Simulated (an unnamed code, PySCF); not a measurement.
**Question.** A design asks for dipole moment 0.17 to 0.26 D (M06-2X/def2-TZVPD, PySCF); atomisation energy 790 to 1000 kcal/mol (CCSD(T)/CBS(cc-pVTZ,cc-pVQZ) + [CCSDT(Q) - CCSD(T)]/cc-pVDZ + core + X2C, the unnamed code); mean static polarisability 35 to 46 bohr³ (PBE0/def2-TZVPD, PySCF). Which of the computed substances qualify?

**Answer.** This is not unique; one that fits is 

```
substance                             dipole moment  atomisation energy  mean static polarisability                                                                                                                                     conditions
------------------------------------  -------------  ------------------  --------------------------  ---------------------------------------------------------------------------------------------------------------------------------------------
C3H7 (SMILES C[CH]C, multiplicity 2)         0.22 D      902.3 kcal/mol                  40.6 bohr³  gas phase, geometry r2SCAN-D4/def2-TZVP; electronic, to ground-state atoms. No spin-orbit coupling; gas phase, geometry PBE0-D3(BJ)/def2-TZVP
```

Stability and synthesis are not judged here.
